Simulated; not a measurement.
A run. Input:

Input:
```yaml
crystal:
  lattice:
    - [2.9778261111, 0.0, 0.0]
    - [0.0, 2.9778261111, 0.0]
    - [0.0, 0.0, 2.9895638662]
  atoms:
    - { symbol: Al, position: [0.5, 0.5, 0.5] }
    - { symbol: Ru, position: [0.0, 0.0, 0.0] }
kpoints:
  mp_grid: { grid: [14, 14, 14] }
hamiltonian:
  xc: r2scan
  pseudopotentials: { kind: paw }
scf:
  occupations: { method: gaussian, width: 0.1 }
relax:
  f_tol: 0.002
  max_steps: 60
  cell: { stress_tol: 0.015 }
output: { eigenvalues: true }
```

Output (shortened):

```
Pseudopotential: Al, paw, valence charge 3
Pseudopotential: Ru, paw, valence charge 16
Functional definition: r2SCAN
Crystal: 2 atoms, lattice volume = 26.510 Å³
Basis set: ecut = 500 eV, 691 PW (Γ), exchange–correlation on 96×96×96 points (64 copies of the dense FFT grid, shifted against one another)
Bands: 14, of which v1, the nominal top of the filled ones, is band 10 counted from 1 (9 counted from 0)
Symmetry: 16 space group operations
Space group: P4/mmm (ITA 123), of the structure as read, at distance tolerance 3.0e-5 Å
k-points: 288 of 2744
SCF iter   1: F=—  HF=-6432.522155 eV  |F-HF|=—  |Δ(HF+E_count)|=         —  Δρ=6.98e-3  dr2=6.13e-3  dr2_τ=2.26e-2  ethr=1.77e-3  ⟨swp⟩=5.0  Hψ=21990  notcnv=0
preconditioner: auto → none
SCF iter   2: F=—  HF=-6432.541147 eV  |F-HF|=—  |Δ(HF+E_count)|=   1.90e-2  Δρ=3.96e-3  dr2=2.66e-3  dr2_τ=7.33e-5  ethr=3.23e-5  ⟨swp⟩=2.0  Hψ=10203  notcnv=0  defer=48
SCF iter   3: F=—  HF=-6432.541856 eV  |F-HF|=—  |Δ(HF+E_count)|=   7.09e-4  Δρ=3.99e-3  dr2=5.86e-3  dr2_τ=4.38e-4  ethr=1.40e-5  ⟨swp⟩=2.0  Hψ=5546  notcnv=0  defer=48
SCF iter   4: F=—  HF=-6432.540572 eV  |F-HF|=—  |Δ(HF+E_count)|=   1.28e-3  Δρ=4.60e-4  dr2=2.57e-5  dr2_τ=7.94e-6  ethr=1.40e-5  ⟨swp⟩=2.6  Hψ=6300  notcnv=0  defer=48
SCF iter   5: F=—  HF=-6432.540572 eV  |F-HF|=—  |Δ(HF+E_count)|=   5.22e-7  Δρ=1.65e-4  dr2=7.02e-6  dr2_τ=4.16e-7  ethr=1.35e-7  ⟨swp⟩=2.5  Hψ=6868  notcnv=0  defer=48
SCF iter   6: F=-6432.540573 eV  HF=-6432.540573 eV  |F-HF|=8.90e-9  |Δ(HF+E_count)|=   1.79e-7  Δρ=2.08e-5  dr2=4.40e-8  dr2_τ=8.76e-9  ethr=5.26e-10  ⟨swp⟩=4.0  Hψ=18455  notcnv=0
SCF 1 converged in 6 iterations: F = -6432.540573 eV  dr2 = 4.40e-8
relax step   1: F+E_penalty+E_count = -6432.54057266 eV  Δ(F+E_penalty+E_count) = +0.000e0 eV  max|allowed force component| = 0.0 eV/Å  Δτ_max = 0.0000 Å  P = +0.189 GPa  Ω = 26.510 Å³  (6 SCF iters, dr2 threshold 1.00e-7 eV, accepted)
Crystal: 2 atoms, lattice volume = 26.538 Å³
iter 1 solved again at ethr=1.21e-7 eV; its pass at ethr=3.10e-3 eV (dr2=2.30e-5 eV) is discarded
SCF iter   1: F=—  HF=-6432.540283 eV  |F-HF|=—  |Δ(HF+E_count)|=         —  Δρ=4.21e-4  dr2=2.15e-5  dr2_τ=4.18e-4  ethr=1.21e-7  ⟨swp⟩=3.1  Hψ=26201  notcnv=0
preconditioner: auto → none
SCF iter   2: F=—  HF=-6432.540712 eV  |F-HF|=—  |Δ(HF+E_count)|=   4.29e-4  Δρ=3.21e-4  dr2=1.47e-5  dr2_τ=1.27e-6  ethr=1.13e-7  ⟨swp⟩=2.0  Hψ=6783  notcnv=0
SCF iter   3: F=—  HF=-6432.540711 eV  |F-HF|=—  |Δ(HF+E_count)|=   9.50e-7  Δρ=1.89e-4  dr2=3.26e-6  dr2_τ=1.95e-7  ethr=7.75e-8  ⟨swp⟩=2.5  Hψ=5433  notcnv=0
SCF iter   4: F=—  HF=-6432.540713 eV  |F-HF|=—  |Δ(HF+E_count)|=   1.44e-6  Δρ=8.60e-5  dr2=1.53e-6  dr2_τ=1.87e-7  ethr=1.72e-8  ⟨swp⟩=2.3  Hψ=6041  notcnv=0
SCF iter   5: F=-6432.540712 eV  HF=-6432.540712 eV  |F-HF|=5.62e-8  |Δ(HF+E_count)|=   8.85e-8  Δρ=1.93e-5  dr2=9.55e-8  dr2_τ=4.70e-9  ethr=1.05e-9  ⟨swp⟩=3.1  Hψ=16098  notcnv=0
SCF 2 converged in 5 iterations: F = -6432.540712 eV  dr2 = 9.55e-8
relax step   2: F+E_penalty+E_count = -6432.54071244 eV  Δ(F+E_penalty+E_count) = -1.398e-4 eV  max|allowed force component| = 0.0 eV/Å  Δτ_max = 0.0000 Å  P = -0.049 GPa  Ω = 26.538 Å³  energy of the carried Pulay correction = -1.255e-5 eV  (5 SCF iters, dr2 …
Crystal: 2 atoms, lattice volume = 26.532 Å³
iter 1 solved again at ethr=5.23e-9 eV; its pass at ethr=3.10e-3 eV (dr2=9.94e-7 eV) is discarded
SCF iter   1: F=—  HF=-6432.540708 eV  |F-HF|=—  |Δ(HF+E_count)|=         —  Δρ=7.81e-5  dr2=5.54e-7  dr2_τ=1.50e-5  ethr=5.23e-9  ⟨swp⟩=3.1  Hψ=25947  notcnv=0
preconditioner: auto → none
SCF iter   2: F=—  HF=-6432.540724 eV  |F-HF|=—  |Δ(HF+E_count)|=   1.63e-5  Δρ=5.94e-5  dr2=5.02e-7  dr2_τ=3.63e-8  ethr=2.91e-9  ⟨swp⟩=2.0  Hψ=6794  notcnv=0
SCF iter   3: F=—  HF=-6432.540724 eV  |F-HF|=—  |Δ(HF+E_count)|=   2.11e-8  Δρ=3.21e-5  dr2=1.12e-7  dr2_τ=9.64e-9  ethr=2.64e-9  ⟨swp⟩=2.6  Hψ=5785  notcnv=0
SCF iter   4: F=—  HF=-6432.540724 eV  |F-HF|=—  |Δ(HF+E_count)|=   5.38e-8  Δρ=1.62e-5  dr2=7.70e-8  dr2_τ=8.66e-9  ethr=5.90e-10  ⟨swp⟩=3.0  Hψ=6882  notcnv=0
SCF iter   5: F=-6432.540724 eV  HF=-6432.540724 eV  |F-HF|=4.11e-9  |Δ(HF+E_count)|=   1.73e-8  Δρ=5.38e-6  dr2=7.11e-9  dr2_τ=2.74e-10  ethr=1.38e-10  ⟨swp⟩=3.0  Hψ=14982  notcnv=0
SCF 3 converged in 5 iterations: F = -6432.540724 eV  dr2 = 7.11e-9
relax step   3: F+E_penalty+E_count = -6432.54072412 eV  Δ(F+E_penalty+E_count) = -1.168e-5 eV  max|allowed force component| = 0.0 eV/Å  Δτ_max = 0.0000 Å  P = -0.001 GPa  Ω = 26.532 Å³  energy of the carried Pulay correction = -9.989e-6 eV  (5 SCF iters, dr2 …
Crystal: 2 atoms, lattice volume = 26.532 Å³
iter 1 solved again at ethr=7.88e-9 eV; its pass at ethr=3.10e-3 eV (dr2=1.50e-6 eV) is discarded
SCF iter   1: F=—  HF=-6432.540721 eV  |F-HF|=—  |Δ(HF+E_count)|=         —  Δρ=1.48e-4  dr2=1.23e-7  dr2_τ=2.42e-8  ethr=7.88e-9  ⟨swp⟩=3.2  Hψ=33273  notcnv=0
preconditioner: auto → none
SCF iter   2: F=—  HF=-6432.540732 eV  |F-HF|=—  |Δ(HF+E_count)|=   1.11e-5  Δρ=7.41e-5  dr2=4.61e-8  dr2_τ=3.14e-7  ethr=6.46e-10  ⟨swp⟩=2.1  Hψ=5701  notcnv=0
SCF iter   3: F=—  HF=-6432.540735 eV  |F-HF|=—  |Δ(HF+E_count)|=   3.08e-6  Δρ=3.10e-5  dr2=2.82e-8  dr2_τ=5.37e-8  ethr=2.43e-10  ⟨swp⟩=2.2  Hψ=5909  notcnv=0
SCF iter   4: F=—  HF=-6432.540736 eV  |F-HF|=—  |Δ(HF+E_count)|=   5.95e-7  Δρ=3.59e-6  dr2=4.33e-10  dr2_τ=6.75e-10  ethr=1.48e-10  ⟨swp⟩=2.0  Hψ=5544  notcnv=0
SCF iter   5: F=—  HF=-6432.540736 eV  |F-HF|=—  |Δ(HF+E_count)|=   8.16e-9  Δρ=6.79e-7  dr2=3.91e-11  dr2_τ=8.02e-12  ethr=2.28e-12  ⟨swp⟩=2.0  Hψ=6480  notcnv=0
SCF iter   6: F=-6432.540736 eV  HF=-6432.540736 eV  |F-HF|=2.73e-12  |Δ(HF+E_count)|=  1.21e-10  Δρ=7.25e-8  dr2=4.53e-13  dr2_τ=3.97e-13  ethr=1.00e-12  ⟨swp⟩=4.1  Hψ=18392  notcnv=0
SCF 4 converged in 6 iterations: F = -6432.540736 eV  dr2 = 4.53e-13
relax step   4: F+E_penalty+E_count = -6432.54073597 eV  Δ(F+E_penalty+E_count) = -1.184e-5 eV  max|allowed force component| = 0.0 eV/Å  Δτ_max = 0.0000 Å  P = -0.001 GPa  Ω = 26.532 Å³  stress off target by 1.35e-3 GPa  SCF on the basis re-selected at this …
basis re-selected at this cell: Δ(F+E_penalty+E_count) = -1.184e-5 eV, ΔP = +0.000 GPa vs the last step
the relaxation is at rest under the 16 symmetry operations that the run kept from its start: a minimum is not shown …
SCF converged after 6 iterations
Free energy (F): -6432.540736 eV
Harris-Foulkes:  -6432.540736 eV  (|F-HF|=2.73e-12)
Internal energy: -6432.531114 eV  (E = F + TS)
E sigma→0 (E₀):  -6432.535925 eV
Entropy (-TS):   -0.009622 eV (-4.811 meV/atom)
Fermi energy:    16.142599 eV
--- Per-component energies (eV) ---
  E_band       = -133.292353
  E_kinetic    = 543.676418
  E_local      = -1788.876365  (includes V_loc(G=0)·N_el)
  E_nonlocal   = 353.941921
  E_hartree    = 636.259932
  E_xc         = -223.046922
  E_vxc        = -301.623790  (∫ρ·V_xc dr)
  E_paw        = -3953.256804  (= ΣΔE_a)
  E_vpaw       = -233.555551  (= ΣTr[D̂ρ^β])
  E_aug_tail   = 0.000091  (compensation charges beyond the density's cutoff)
  E_vtau       = 20.625071  (kinetic-family band-sum trace: ∫τ·v_τ [+ j·A + Jᵃ·Aᵃ] dr)
  E_ewald      = -2000.858321
  E_core_change = -0.371064  (= ΣΔE_core)
  E_smearing   = -0.009622  (= −TS)
  E_closure    =  0.000000  (closes the sum)
  Σ components = -6432.540736   (vs F -6432.540736, Δ=0.00e0)
  [band-id]    e_kinetic+e_local+e_nonlocal+2·e_hartree+e_vxc+e_vpaw+e_augmentation_tail+e_vtau = -133.292341   (vs E_band -133.292353, Δ=1.18e-5)
--- Forces (eV/Å), atoms counted from 1 ---
  atom   1  Al     0.00000000     0.00000000     0.00000000
  atom   2  Ru     0.00000000     0.00000000     0.00000000
  max |Σ_I F_I| component: 0.0 eV/Å
--- Stress (GPa, compression-positive) ---
       -0.000228       0.000000       0.000000
        0.000000      -0.000228       0.000000
        0.000000       0.000000      -0.001346
  P = ⅓ Tr σ = -0.0006 GPa (-0.006 kbar)
--- Band table (eV; the first three rows and the last of 288) ---
  k-point 0: bands = ["-57.7676", "-26.9332", "-26.9332", "-26.9332", "5.9371", "12.4153", "12.4153", "16.3130", "16.3130", "16.3131", "22.7095", "22.7097", "22.7097", "27.6490"]
  k-point 1: bands = ["-57.7667", "-26.9451", "-26.9322", "-26.9322", "6.0413", "12.4499", "12.4532", "16.1836", "16.1836", "16.3258", "22.1946", "22.9174", "22.9174", "27.4113"]
  k-point 2: bands = ["-57.7641", "-26.9785", "-26.9293", "-26.9293", "6.3490", "12.5245", "12.5622", "15.8528", "15.8528", "16.3617", "21.1112", "23.4829", "23.4829", "26.7912"]
  k-point 287: bands = ["-57.7136", "-27.1129", "-27.1129", "-27.1128", "11.1786", "11.1786", "11.1786", "17.9818", "17.9818", "19.3968", "20.4953", "20.4953", "20.4953", "25.1951"]
--- Relaxed structure (3 steps of the walk, 3 accepted, 1 SCFs on fresh bases) ---
  F+E_penalty+E_count = -6432.54073597 eV   max|allowed force component| = 0.0 eV/Å   (the final SCF, on the basis selected at the relaxed cell)
  cell:  # Å, volume = 26.5323 Å³
    - [2.9825709297315544, 0.0, 0.0]
    - [0.0, 2.9825709297315544, 0.0]
    - [0.0, 0.0, 2.982590336057399]
  atoms:
    - { symbol: Al, position: [0.5, 0.5, 0.49999999999999994] }
    - { symbol: Ru, position: [0.0, 0.0, 0.0] }
```

Cost: about 30 core-seconds (a rough figure) on shared cores.

Space group Pm-3m (CsCl type). The cell was relaxed with r²SCAN under the symmetry of its start. No spin polarisation was allowed. Spin–orbit coupling is left out wherever it is not named.

Potentials: the later of the program's two PAW sets.

The program is a plane-wave DFT code.
